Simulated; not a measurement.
Question: Each is relaxed and computed with plane-wave PAW r²SCAN. Which is the only metal?
A) VBiO4, C2 (V on 2a, Bi on 2b, O on 4c, O on 4c)
B) CsVBr3, P6_3/mmc (Cs on 2d, V on 2a, Br on 6h)
C) SiGe, R-3m (Si on 6c, Ge on 6c)
D) VGe3, A15 (Cr3Si type)

Answer: D, VGe3, A15 (Cr3Si type). VGe3: metal; VBiO4: gap 3.26 eV (direct); SiGe: gap 0.65 eV (indirect); CsVBr3: gap 2.47 eV (indirect). Spin orders computed, not proven ground states: VGe3, A15 (Cr3Si type) ferromagnetic; CsVBr3, P6_3/mmc (Cs on 2d, V on 2a, Br on 6h) antiferromagnetic. Typed or built starts, not in the databases checked: SiGe, R-3m (Si on 6c, Ge on 6c). Not the usual ambient phase: VBiO4, C2 (V on 2a, Bi on 2b, O on 4c, O on 4c). Standing as an ambient phase not checked: VGe3, A15 (Cr3Si type); CsVBr3, P6_3/mmc (Cs on 2d, V on 2a, Br on 6h). All cells were relaxed under the symmetry of their starts (and spin orders); stability against distortions was not tested throughout. Cells of antiferromagnets are given as chemical subcells. Rows with no word on spin ran without spin polarisation. Spin–orbit coupling is left out wherever it is not named.

Potentials: the later of the program's two PAW sets.
